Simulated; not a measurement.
LaOF in space group P4/nmm (No. 129; La on 2c, O on 2b, F on 2a), PBE (plane waves, PAW). The conduction-band minimum lies on the A–Z line, 15 % of the way from A, with 4 equivalent valleys. Second derivatives d²E/dk² of the lowest band at one valley (eV·Å²), along Cartesian directions:

| direction | d²E/dk² |
|---|---|
| [100] | 2.305 |
| [010] | 2.305 |
| [001] | 1.650 |
| [110] | 1.205 |
| [101] | 1.978 |
| [011] | 1.978 |

**Question.** Find the principal effective masses, the density-of-states mass and the conductivity mass.

**Answer.** Off-diagonal terms follow from H_xy = H[110] − (H_xx + H_yy)/2, and m*/mₑ = 7.620 eV·Å² over each eigenvalue: 2.2, 4.6, 6.3. One valley's DOS mass (m₁m₂m₃)^(1/3) = 4.0, conductivity mass 3/(Σ 1/mᵢ) = 3.7 mₑ.

**Question.** What effective density of states Nc follows at 300 K for parabolic valleys?

**Answer.** Nc = 2.509e19 × 4 × (4.0)^(3/2) ≈ 8.0e20 cm⁻³.

The workflow started from a Materials Project entry (that database holds measured and hypothetical structures alike); the Crystallography Open Database copy checked does not list it. COD files the formula under space group No. 166, so this cell is another polymorph or a model. Whether it is the stable phase at ambient conditions was not checked. The cell was relaxed with PBE under the symmetry of its start; its stability against distortions is not shown here. Spin–orbit coupling is left out wherever it is not named.

Potentials: the later of the program's two PAW sets.

Edges and masses are those of Kohn–Sham bands, whose gap is no quasiparticle gap.
